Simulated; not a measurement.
Monolayer Ti2CO2 (M2XT2 MXene (fcc sites)-type, P-3m1 in the vacuum cell, 5 atoms) under equal strain ε along x and y, atoms relaxed, the unnamed program at the r²SCAN+D4 level (PAW). Strained cells keep size and symmetry, so buckling is not allowed; words on stability below refer to the unstrained layer.

```json
[
 {"ε (%)": "-4", "tension xx (N/m)": "-17.83", "gap on the k-mesh (eV)": "0.14"},
 {"ε (%)": "-2", "tension xx (N/m)": "?", "gap on the k-mesh (eV)": "?"},
 {"ε (%)": "0", "tension xx (N/m)": "0.01", "gap on the k-mesh (eV)": "0.54"},
 {"ε (%)": "2", "tension xx (N/m)": "7.12", "gap on the k-mesh (eV)": "0.69"},
 {"ε (%)": "4", "tension xx (N/m)": "13.17", "gap on the k-mesh (eV)": "0.77"}
]
```

Task: Fit the shown tensions and predict the withheld one.

Result: A parabola gives σ = -0.01 + 387.3ε + (-1450)ε² N/m, whose slope estimates C11 + C12. At ε = -0.02 that is -8.34 N/m. The run itself gave -8.26 N/m.

Task: Do the same for the gap, with a straight line.

Result: E_g = 0.49 + (8.09)ε eV gives 0.33 eV. The run gave 0.35 eV.

The layer was typed in or built on a layer type; whether it exists free-standing was not checked. The cell was relaxed with r²SCAN+D4 under the symmetry of its start; its stability against distortions is not shown here. The run is not spin-polarised.

Potentials: the later of the program's two PAW sets.
